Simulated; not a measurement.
Phonons of a relaxed structure of Ta by density-functional perturbation theory (low response-accuracy setting, no LO–TO term) at Γ and zone-boundary points with q components 0 or ½ of the primitive reciprocal vectors. All values below come from PBEsol (plane waves to 420 eV, PAW, scalar-relativistic). Γ-centred k-mesh 20×20×20, Fermi–Dirac smearing 0.05 eV. The values are rounded to 5 cm⁻¹; in metals and narrow-gap cells they move by 10 % and more with mesh and smearing.

```
CELL_PARAMETERS angstrom
     -1.64095     1.64095     1.64095
      1.64095    -1.64095     1.64095
      1.64095     1.64095    -1.64095
ATOMIC_POSITIONS crystal
  Ta 0.00000 0.00000 0.00000
```

Space group Im-3m (No. 229), bcc (W type).

**Question.** Are there soft modes? Where, and how strong?

**Answer.** No instability shows at these points (nothing beyond 15i cm⁻¹, the threshold used here). Other wavevectors were not sampled, so this does not prove stability.

**Question.** Give the phonon wavenumbers.

**Answer.** 
```csv
q,wavenumbers (cm⁻¹; i marks imaginary)
Γ,0 (×3)
"N (½, 0, 0)","95, 140, 145"
"H (½, ½, ½)",165 (×3)
```

No spin polarisation in the result.
